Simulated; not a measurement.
In the unnamed program at the PBEsol level (PAW), PtW in the orthorhombic phase (Cmcm; W on 4c, Pt on 4c) relaxes to a = 2.687 Å, b = 10.489 Å, c = 4.321 Å. Against the elements it lies at -0.20 eV/atom, with no fitted shifts.

Electronic character: metallic (no gap).

The start of the workflow was typed in or built on a structure type; neither database checked (COD, Materials Project) lists it. Its standing as an ambient phase is unchecked. The cell was relaxed with PBEsol under the symmetry of its start; whether a distortion lowers the energy is not shown. No spin polarisation was allowed. Axis ratios of metals converge slowly with the k-mesh, so a and c are less sure than the volume. The references are the lowest solids computed at this level, not always the standard phases. Scalar-relativistic: spin–orbit coupling is off unless named, which matters more the heavier the elements.

Potentials: the earlier of the program's two PAW sets. The files were generated under PBE; for other functionals the program regenerates the frozen cores, and for LDA and PBEsol the local potential too.
